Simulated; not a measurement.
An input and the part of its output that reports the observables at the nuclei.

The cell is a computed structure from the Materials Project (it need not be an observed phase), atoms as given.

```yaml
crystal:
  lattice:
    - [5.888957, 0.0, 0.0]
    - [0.0, 8.381545, 0.0]
    - [0.0, 0.0, 9.905136]
  atoms:
    - { symbol: Li, position: [0.615063, 0.25, 0.213143] }
    - { symbol: Li, position: [0.115063, 0.25, 0.286857] }
    - { symbol: Li, position: [0.384937, 0.75, 0.786857] }
    - { symbol: Li, position: [0.884937, 0.75, 0.713143] }
    - { symbol: H, position: [0.187129, 0.571445, 0.591136] }
    - { symbol: H, position: [0.687129, 0.928555, 0.908864] }
    - { symbol: H, position: [0.812871, 0.071445, 0.408864] }
    - { symbol: H, position: [0.312871, 0.428555, 0.091136] }
    - { symbol: H, position: [0.812871, 0.428555, 0.408864] }
    - { symbol: H, position: [0.312871, 0.071445, 0.091136] }
    - { symbol: H, position: [0.187129, 0.928555, 0.591136] }
    - { symbol: H, position: [0.687129, 0.571445, 0.908864] }
    - { symbol: H, position: [0.152914, 0.48309, 0.730613] }
    - { symbol: H, position: [0.652914, 0.01691, 0.769387] }
    - { symbol: H, position: [0.847086, 0.98309, 0.269387] }
    - { symbol: H, position: [0.347086, 0.51691, 0.230613] }
    - { symbol: H, position: [0.847086, 0.51691, 0.269387] }
    - { symbol: H, position: [0.347086, 0.98309, 0.230613] }
    - { symbol: H, position: [0.152914, 0.01691, 0.730613] }
    - { symbol: H, position: [0.652914, 0.48309, 0.769387] }
    - { symbol: C, position: [0.9592, 0.25, 0.968005] }
    - { symbol: C, position: [0.4592, 0.25, 0.531995] }
    - { symbol: C, position: [0.0408, 0.75, 0.031995] }
    - { symbol: C, position: [0.5408, 0.75, 0.468005] }
    - { symbol: S, position: [0.186952, 0.25, 0.872147] }
    - { symbol: S, position: [0.686952, 0.25, 0.627853] }
    - { symbol: S, position: [0.813048, 0.75, 0.127853] }
    - { symbol: S, position: [0.313048, 0.75, 0.372147] }
    - { symbol: "N", position: [0.799432, 0.25, 0.04023] }
    - { symbol: "N", position: [0.299432, 0.25, 0.45977] }
    - { symbol: "N", position: [0.200568, 0.75, 0.95977] }
    - { symbol: "N", position: [0.700568, 0.75, 0.54023] }
    - { symbol: O, position: [0.158367, 0.588866, 0.687287] }
    - { symbol: O, position: [0.658367, 0.911134, 0.812713] }
    - { symbol: O, position: [0.841633, 0.088866, 0.312713] }
    - { symbol: O, position: [0.341633, 0.411134, 0.187287] }
    - { symbol: O, position: [0.841633, 0.411134, 0.312713] }
    - { symbol: O, position: [0.341633, 0.088866, 0.187287] }
    - { symbol: O, position: [0.158367, 0.911134, 0.687287] }
    - { symbol: O, position: [0.658367, 0.588866, 0.812713] }
kpoints:
  mp_grid: { grid: [4, 3, 2] }
scf:
  occupations: { method: fermi_dirac, width: 0.02 }
hamiltonian:
  xc: r2scan
  pseudopotentials: { kind: paw }
output:
  forces: true
  stress: true
  populations: true
  efg:
    quadrupole_moments_barn: { Li: -0.0401, H: 0.00285783, S: -0.0694, "N": 0.02044, O: -0.02558 }
    contact_densities: true
```

```sh
dft run input.yaml --threads 1 --pin off --max-ram 2560MiB --backend cpu --events-out ev --progress --plain --runs-dir out
```

Of the output, the block on the nuclei alone is shown; the set-up, the SCF iterations, energies, forces and stress are cut. One atom of each set with nearly equal values is shown.

```
--- PAW observables at the nuclei: V_zz in 10²¹ V/m², potentials from the cell's mean, atoms counted from 1 ---
  atom   1  Li V_zz =    +0.049478   η = 0.8061   by run symmetry: allowed   C_q = -0.0480 MHz
            electrostatic potential = -164.299571 V   contact ρ = 93.994120 e/Å³
  atom   5  H  V_zz =    +3.841745   η = 0.1065   by run symmetry: allowed   C_q = +0.2655 MHz
            electrostatic potential = -32.570186 V   contact ρ = 2.897124 e/Å³
  atom  13  H  V_zz =    +3.499523   η = 0.1200   by run symmetry: allowed   C_q = +0.2418 MHz
            electrostatic potential = -32.637412 V   contact ρ = 2.827614 e/Å³
  atom  21  C  V_zz =    -3.253349   η = 0.0037   by run symmetry: allowed
            electrostatic potential = -406.642331 V   contact ρ = 867.177365 e/Å³
  atom  25  S  V_zz =   +22.002124   η = 0.0272   by run symmetry: allowed   C_q = -36.9214 MHz
            electrostatic potential = -1625.995233 V   contact ρ = 19738.245408 e/Å³
  atom  29  N  V_zz =    -4.639988   η = 0.0565   by run symmetry: allowed   C_q = -2.2933 MHz
            electrostatic potential = -507.384863 V   contact ρ = 1413.720167 e/Å³
  atom  33  O  V_zz =   -14.891015   η = 0.8367   by run symmetry: allowed   C_q = +9.2104 MHz
            electrostatic potential = -614.199836 V   contact ρ = 2149.819490 e/Å³
```

Hardware: 1 thread of Arm Neoverse V1 (aarch64; 8 cores open to the job, memory cap 2.5 GiB, no GPU), a shared host with a load of 0.6 a core. Wall time 2.6 min, CPU time 2.6 min, peak memory 1.9 GiB.

The largest force is 0.9 eV/Å, so the atoms aren't at the calculated equilibrium and relaxing them would move these values. The lattice is static: at room temperature water may turn and average the couplings of its hydrogen.
